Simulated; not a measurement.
The cell whose phonons are given is a generated cell of Ir: the first start was made by placing the elements on the sites of a structure type, and the end was not matched to a known phase here, so it may be hypothetical. Known forms of Ir include space group No. 225.

Phonons of a relaxed structure of Ir by density-functional perturbation theory (low response-accuracy setting, no LO–TO term) at Γ and zone-boundary points with q components 0 or ½ of the primitive reciprocal vectors. Computed with PBEsol (plane waves to 420 eV, PAW, scalar-relativistic). Γ-centred k-mesh 16×16×6, Fermi–Dirac smearing 0.05 eV. The values are rounded to 5 cm⁻¹; in metals and narrow-gap cells they move by 10 % and more with mesh and smearing.

```xyz
4
Lattice="1.3306 -3.4209 0.0000 1.3306 3.4209 0.0000 0.0000 0.0000 6.7876" Properties=species:S:1:pos:R:3 pbc="T T T"
Ir     0.0000     0.0000     3.3938
Ir     0.0000     0.0000     0.0000
Ir     1.3306    -1.4284     1.6969
Ir     1.3306     1.4284     5.0907
```

Space group Cmcm (No. 63).

Question: Is this structure dynamically stable at those wavevectors?

Answer: It is dynamically unstable: imaginary modes at S (½, 0, 0) (50i cm⁻¹), Y (½, ½, 0) (70i cm⁻¹).

Question: Give the phonon wavenumbers.

Answer: 
```
q                                wavenumbers (cm⁻¹; i marks imaginary)
-----------  ---------------------------------------------------------
Γ                    0 (×3), 55, 70, 120, 125, 130, 140, 155, 175, 180
S (½, 0, 0)   50i, 20i, 75, 80, 100, 120, 125, 130, 135, 140, 195, 225
Y (½, ½, 0)  70i, 45i, 40i, 90 (×2), 120 (×2), 125, 135, 165, 175, 195
Z (0, 0, ½)              50 (×2), 60 (×2), 95 (×2), 130 (×4), 165 (×2)
```

Question: The atoms are displaced along the most unstable mode at S (½, 0, 0) (largest move 0.15 Å) and cell and atoms are relaxed. What results?

Answer: The pattern moves Ir by 1.00 (largest amplitude of each element, relative to the largest of all) and lowers the symmetry to P2₁/c (No. 14) in a cell of 8 atoms. On relaxation it ends in P2₁/c (No. 14), which differs from the parent in cell or symmetry but not in energy within the accuracy of the k-meshes; volume +0.3 %.

```cif
data_Ir8
_chemical_formula_sum 'Ir8'
_space_group_name_H-M_alt 'P21/c'
_space_group_IT_number 14
_space_group_name_Hall '-P 2ybc'
_cell_length_a 3.65083
_cell_length_b 6.77805
_cell_length_c 5.37262
_cell_angle_alpha 90.000
_cell_angle_beta 111.259
_cell_angle_gamma 90.000
loop_
_atom_site_label
_atom_site_type_symbol
_atom_site_symmetry_multiplicity
_atom_site_Wyckoff_symbol
_atom_site_fract_x
_atom_site_fract_y
_atom_site_fract_z
_atom_site_occupancy
Ir1 Ir 4 e 0.00167 0.49650 0.26541 1
Ir2 Ir 4 e 0.58482 0.24258 0.39786 1
```

No spin polarisation in the result.
